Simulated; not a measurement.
## What settings do to one calculation: W started on a Si site in 4H-SiC, 32 atoms, charge +1

unnamed code (PAW, plane waves), atoms fixed. The base input:

```yaml
crystal:
  lattice:
    - [6.156136, 0.000000, 0.000000]
    - [0.000000, 5.331370, 0.000000]
    - [0.000000, 0.000000, 10.075947]
  atoms:
    - { symbol: Si, position: [0.999907, 0.000961, 0.497022] }
    - { symbol: Si, position: [0.501744, 0.994629, 0.500583] }
    - { symbol: Si, position: [0.750052, 0.505830, 0.498289] }
    - { symbol: Si, position: [0.000866, 0.332372, 0.248098] }
    - { symbol: Si, position: [0.494149, 0.335224, 0.249872] }
    - { symbol: Si, position: [0.251422, 0.833134, 0.251169] }
    - { symbol: Si, position: [0.750807, 0.835562, 0.250966] }
    - { symbol: Si, position: [0.249651, 0.170062, 0.750312] }
    - { symbol: Si, position: [0.002759, 0.672827, 0.752700] }
    - { symbol: Si, position: [0.757495, 0.158824, 0.748743] }
    - { symbol: Si, position: [0.502397, 0.663441, 0.749050] }
    - { symbol: Si, position: [0.999815, 0.001639, 0.002302] }
    - { symbol: Si, position: [0.501751, 0.994954, 0.001813] }
    - { symbol: Si, position: [0.246857, 0.504510, 0.000260] }
    - { symbol: Si, position: [0.751078, 0.501863, 0.001027] }
    - { symbol: W, position: [0.243632, 0.498549, 0.500443], spin: 0.2 }
    - { symbol: C, position: [0.999949, 0.001319, 0.188938] }
    - { symbol: C, position: [0.502440, 0.997915, 0.190821] }
    - { symbol: C, position: [0.252778, 0.496708, 0.186745] }
    - { symbol: C, position: [0.750159, 0.498594, 0.188413] }
    - { symbol: C, position: [0.998259, 0.001799, 0.685006] }
    - { symbol: C, position: [0.500740, 0.003598, 0.691422] }
    - { symbol: C, position: [0.249215, 0.496910, 0.684822], spin: 0.2 }
    - { symbol: C, position: [0.753165, 0.500491, 0.683486] }
    - { symbol: C, position: [0.996913, 0.332864, 0.437615], spin: 0.2 }
    - { symbol: C, position: [0.502459, 0.338120, 0.435679], spin: 0.2 }
    - { symbol: C, position: [0.250601, 0.833796, 0.438876], spin: 0.2 }
    - { symbol: C, position: [0.756736, 0.835707, 0.438352] }
    - { symbol: C, position: [0.251435, 0.166749, 0.938404] }
    - { symbol: C, position: [0.003832, 0.662388, 0.939747] }
    - { symbol: C, position: [0.746246, 0.167229, 0.938052] }
    - { symbol: C, position: [0.498243, 0.670260, 0.938470] }
  symmetry: { detect: false }
kpoints:
  mp_grid: { grid: [1, 1, 1], shift: [0.25, 0.25, 0.25] }
hamiltonian:
  xc: pbesol
total_charge: 1
magnetization:
  spin_polarized: true
scf:
  occupations: { method: fermi_dirac, width: 0.01 }
output:
  forces: true
  eigenvalues: true
  populations: true
  charged_corrections: { epsilon: 9.7 }
  eigenstates: { kpoints: [[0.25, 0.25, 0.25]], e_range: [-6.0, 6.0], localisation: true }
```

Command:

```sh
dft run in.yaml --threads 2 --pin off --max-ram 20900MiB --runs-dir r --events-out ev --progress --plain
```

It converged in 10 iterations and 11 s of wall time on 2 threads of an EPYC 7R13 processor, on a host shared with other runs; peak host memory 0.73 GiB; largest force component 4.00 eV/Å. The cutoff was the default, 420 eV. The base isn't a converged reference: it has few k points, and its atoms are unrelaxed. Each run below changes the keys shown and caps the iterations.

| run | changed | ending | iterations | free energy less the base (meV per atom) | rms change of forces (eV/Å) | change of pressure (GPa) | wall time (s, shared host) |
| --- | --- | --- | --- | --- | --- | --- | --- |
| 1 | accuracy high, ecutrho_ratio 2, max_iter 90 | converged | 10 | -0.7 | 0.000 | – | 5.5 CPU |
| 2 | accuracy low (cutoff and grids as in the base), xc_grid 2 (2 is the default), max_iter 100 | converged | 10 | 0.0 | 0.000 | – | 5.8 CPU |
| 3 | dispersion d3bj, max_iter 50, k points the Γ point alone | converged | 10 | other zero | 0.581 | – | 4.3 CPU |
| 4 | n_extra_bands 4, max_iter 80 | converged | 10 | 0.0 | 0.000 | – | 5.7 CPU |
| 5 | initial_magnetization 8, max_iter 60 | converged | 11 | 0.0 | 0.000 | – | 6.6 CPU |
| 6 | ecutwfc 350 eV, ecutrho_ratio 8, max_iter 60 | converged | 10 | 17.0 | 0.005 | – | 5.6 CPU |
| 7 | ecutrho_ratio 8, max_iter 70 | converged | 10 | 0.0 | 0.000 | – | 8.5 CPU |
| 8 | ecutwfc 240 eV, max_iter 100, k points a 1×1×2 mesh centred on Γ | converged | 11 | 459.1 | 0.577 | – | 18 GPU |
| 9 | xc_grid 1 (2 is the default), mixing beta 0.01, accuracy low, max_iter 80 | converged | 11 | 0.0 | 0.001 | – | 7.1 CPU |
| 10 | width 0.2 eV, occupations cold, max_iter 70 | converged | 16 | 0.2 | 0.040 | – | 6.7 CPU |

«Other zero»: another functional, charge or dispersion term moves the zero of energy, so the difference says nothing of accuracy.

Which changes leave the result alone, and which of the same physical model moves the forces most?

The forces move by under 0.002 eV/Å in runs 1, 2, 4, 5, 7, 9. Run 8 (ecutwfc 240 eV, max_iter 100, k points a 1×1×2 mesh centred on Γ) moves them most among the runs with the same functional, charge and dispersion term, by 0.577 eV/Å.
